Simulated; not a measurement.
A plane-wave DFT run (scalar-relativistic PAW potentials unless the input names others): input and command.

```yaml
crystal:
  lattice:
    - [4.2046245, 0.0, 0.0]
    - [0.0, 4.2046245, 0.0]
    - [0.0, 0.0, 1.86189327]
  atoms:
    - { symbol: Ca, position: [0.2690133308, 0.2690133308, 0.0] }
    - { symbol: Ca, position: [0.2309866692, 0.7690133308, 0.5] }
    - { symbol: Ca, position: [0.7309866692, 0.7309866692, 0.0] }
    - { symbol: Ca, position: [0.7690133308, 0.2309866692, 0.5] }
    - { symbol: V, position: [0.0, 0.0, 0.0], spin: 3.35 }
    - { symbol: V, position: [0.5, 0.5, 0.5], spin: 3.35 }
basis:
  ecutwfc: 420
kpoints:
  mp_grid: { grid: [6, 6, 10] }
hamiltonian:
  xc: pbe
scf:
  occupations: { method: gaussian, width: 0.1 }
  max_iter: 60
output:
  forces: true
  eigenvalues: true
  stress: true
magnetization:
  spin_polarized: true
```

```bash
dft run input.yaml --threads 1 --pin off --max-ram 2560MiB --backend cpu --events-out ev --progress --plain --runs-dir out
```

Abridged log:
```
Warning: where an SCF of this run starts from atoms to list the orders of its open shells, V (sites 4, 5, from 0) starts with 3.00 μB on its 3d shell, in the place of the 3.35 μB that the deck gives it: its open shells can hold no more by Hund's first rule. To start from spheres of the given moment, type scf.initial_density.shell_occupations: []
Basis set: ecut = 420 eV, 619 PW (Γ), exchange–correlation on 60×60×30 points (8 copies of the dense FFT grid, shifted against one another)
Bands: 44, of which v1, the nominal top of the filled ones, is band 33 counted from 1 (32 counted from 0)
Symmetry: 16 space group operations
k-points: 60 of 360
SCF iter   1: F=—  HF=-12885.723883 eV  |F-HF|=—  |Δ(HF+E_count)|=         —  Δρ=2.75e-1 (↑2.75e-1 ↓1.66e-1) dr2=1.20e1  dr2_m=1.24e1  M=0.129 μB ∫|m|=0.199 μB  β_m=0.30  ethr=3.10e-3  ⟨swp⟩=14.6  Hψ=36354  notcnv=0  defer=10
Mixer restart at iter 1: flushing history
spin=Collinear: Kerker preconditioning applied to the charge; magnetization (m = ρ↑ − ρ↓) channel mixes plain (no charge-response kernel on spin).
SCF iter   2: F=—  HF=-12895.335982 eV  |F-HF|=—  |Δ(HF+E_count)|=    9.61e0  Δρ=1.65e-1 (↑1.24e-1 ↓1.65e-1) dr2=2.68e0  dr2_m=5.57e0  M=0.187 μB ∫|m|=0.287 μB  β_m=0.47  ethr=3.10e-3  ⟨swp⟩=4.2  Hψ=12639  notcnv=0  defer=454
SCF iter   3: F=—  HF=-12940.326805 eV  |F-HF|=—  |Δ(HF+E_count)|=    4.50e1  Δρ=1.54e-1 (↑4.74e-2 ↓1.54e-1) dr2=1.40e1  dr2_m=1.31e0  M=0.167 μB ∫|m|=0.203 μB  β_m=0.53  ethr=3.10e-3  ⟨swp⟩=3.8  Hψ=11901  notcnv=0  defer=450
SCF iter   4: F=—  HF=-12971.464581 eV  |F-HF|=—  |Δ(HF+E_count)|=    3.11e1  Δρ=5.21e-2 (↑5.21e-2 ↓3.58e-2) dr2=1.40e0  dr2_m=7.10e-2  M=0.086 μB ∫|m|=0.086 μB  β_m=0.71  ethr=3.10e-3  ⟨swp⟩=5.5  Hψ=15871  notcnv=0  defer=485
SCF iter   5: F=—  HF=-12970.752052 eV  |F-HF|=—  |Δ(HF+E_count)|=   7.13e-1  Δρ=3.28e-2 (↑1.74e-2 ↓3.28e-2) dr2=1.28e0  dr2_m=2.86e-2  M=0.031 μB ∫|m|=0.039 μB  β_m=0.79  ethr=2.12e-3  ⟨swp⟩=3.4  Hψ=11433  notcnv=0  defer=537
SCF iter   6: F=—  HF=-12970.927076 eV  |F-HF|=—  |Δ(HF+E_count)|=   1.75e-1  Δρ=1.33e-2 (↑1.33e-2 ↓8.69e-3) dr2=9.99e-2  dr2_m=3.16e-3  M=0.015 μB ∫|m|=0.016 μB  β_m=0.74  ethr=1.94e-3  ⟨swp⟩=3.7  Hψ=9752  notcnv=0  defer=535
SCF iter   7: F=—  HF=-12970.925540 eV  |F-HF|=—  |Δ(HF+E_count)|=   1.54e-3  Δρ=8.35e-3 (↑8.35e-3 ↓6.43e-3) dr2=4.99e-2  dr2_m=6.46e-4  M=0.010 μB ∫|m|=0.010 μB  β_m=0.83  ethr=1.51e-4  ⟨swp⟩=2.3  Hψ=7949  notcnv=0  defer=507
SCF iter   8: F=—  HF=-12970.914928 eV  |F-HF|=—  |Δ(HF+E_count)|=   1.06e-2  Δρ=2.20e-3 (↑2.20e-3 ↓1.93e-3) dr2=4.00e-3  dr2_m=2.99e-5  M=0.003 μB ∫|m|=0.003 μB  β_m=0.83  ethr=7.56e-5  ⟨swp⟩=2.2  Hψ=7317  notcnv=0  defer=517
SCF iter   9: F=—  HF=-12970.914240 eV  |F-HF|=—  |Δ(HF+E_count)|=   6.89e-4  Δρ=2.32e-4 (↑1.92e-4 ↓2.32e-4) dr2=4.88e-5  dr2_m=6.12e-7  M=0.000 μB ∫|m|=0.001 μB  β_m=0.92  ethr=6.06e-6  ⟨swp⟩=3.1  Hψ=9585  notcnv=0  defer=517
SCF iter  10: F=—  HF=-12970.914243 eV  |F-HF|=—  |Δ(HF+E_count)|=   3.69e-6  Δρ=8.53e-5 (↑8.53e-5 ↓8.36e-5) dr2=5.92e-6  dr2_m=1.50e-8  M=0.000 μB ∫|m|=0.000 μB  β_m=0.91  ethr=7.39e-8  ⟨swp⟩=3.8  Hψ=10918  notcnv=0  defer=517
SCF iter  11: F=—  HF=-12970.914242 eV  |F-HF|=—  |Δ(HF+E_count)|=   1.05e-6  Δρ=9.00e-6 (↑9.00e-6 ↓6.87e-6) dr2=1.28e-7  dr2_m=6.93e-10  M=0.000 μB ∫|m|=0.000 μB  β_m=0.96  ethr=8.97e-9  ⟨swp⟩=3.4  Hψ=10718  notcnv=0  defer=517
SCF iter  12: F=—  HF=-12970.914243 eV  |F-HF|=—  |Δ(HF+E_count)|=   3.17e-7  Δρ=1.77e-6 (↑1.77e-6 ↓1.77e-6) dr2=3.68e-9  dr2_m=3.73e-11  M=0.000 μB ∫|m|=0.000 μB  β_m=0.98  ethr=1.93e-10  ⟨swp⟩=4.2  Hψ=10407  notcnv=0  defer=517
SCF iter  13: F=-12970.914243 eV  HF=-12970.914243 eV  |F-HF|=3.82e-10  |Δ(HF+E_count)|=   4.75e-9  Δρ=7.36e-7 (↑7.02e-7 ↓7.36e-7) dr2=3.87e-10  dr2_m=8.00e-13  M=0.000 μB ∫|m|=0.000 μB  ethr=5.57e-12  ⟨swp⟩=16.1  Hψ=38084  notcnv=0
SCF 1 converged in 13 iterations: F = -12970.914243 eV  dr2 = 3.87e-10
WARN: the starting moments were not kept: the SCF closed with an absolute magnetisation of 6.1e-7 μB, where they sum to 6.7 μB in size (2 sites). That is at most 0.1 of that sum. Measured as dr2_m measures the in/out step, that magnetisation stands 6.1e-14 eV from none, at or under the dr2_threshold of 1.0e-7 eV: it is no larger than a step whose dr2_m would equal this threshold. The system may hold no moment; this SCF shows only that its start led to no more than that. To try another start: raise the starting moments (crystal.atoms[].spin, magnetization.per_species, magnetization.initial_magn ...
SCF converged after 13 iterations
Magnetization: 0.0000 μB (33.0000 up, 33.0000 down)
Absolute magnetization: 0.0000 μB (∫|ρ↑−ρ↓|, with the PAW one-centre terms)
Spin contamination: 0.0000 ħ² per cell (⟨S²⟩ above its minimum at these occupations)
Per-site moments (μB) at R_I (Å): [(2.30154875e-8, 0.65984202), (2.30154874e-8, 0.65984202), (2.30154875e-8, 0.65984202), (2.30154874e-8, 0.65984202), (-8.45843621e-8, 0.65984202), (-8.45843622e-8, 0.65984202)]
Free energy (F): -12970.914243 eV
Harris-Foulkes:  -12970.914243 eV  (|F-HF|=3.82e-10)
Internal energy: -12970.902323 eV  (E = F + TS)
E sigma→0 (E₀):  -12970.908283 eV
Entropy (-TS):   -0.011920 eV (-1.987 meV/atom)
Fermi energy:    42.190702 eV
--- Forces (eV/Å), atoms counted from 1 ---
  atom   1  Ca    -4.18204900    -4.18204900     0.00000000
  atom   2  Ca     4.18204900    -4.18204900     0.00000000
  atom   3  Ca     4.18204900     4.18204900     0.00000000
  atom   4  Ca    -4.18204900     4.18204900     0.00000000
  atom   5  V      0.00000000     0.00000000     0.00000000
  atom   6  V      0.00000000     0.00000000     0.00000000
--- Stress (GPa, compression-positive) ---
     1171.308720       0.000000       0.000000
        0.000000    1171.308720       0.000000
        0.000000       0.000000    1244.194538
  P = ⅓ Tr σ = 1195.6040 GPa (11956.040 kbar)
```

Question: The run was meant for a cell not far from equilibrium. What should be changed?

Answer: The fault is a lattice far too small (lattice vectors times 0.529). Setting it back cures it. The run converged all the same, with an energy at zero smearing 19.4 eV/atom above the reference's, pressure 1195.60 GPa, largest force 5.914 eV/Å, no gap on the mesh, so convergence alone doesn't show that an input is right. A reference run of the cell with lattice vectors 7.9456 0.0000 0.0000; 0.0000 7.9456 0.0000; 0.0000 0.0000 3.5185 Å and the atoms in their places converged, and the end of its own relaxation has pressure 0.00 GPa, largest force 0.000 eV/Å, no gap on the mesh.

Time: 33 s on 1 thread of Arm Neoverse V1, with other jobs on the host, peak memory 0.45 GiB.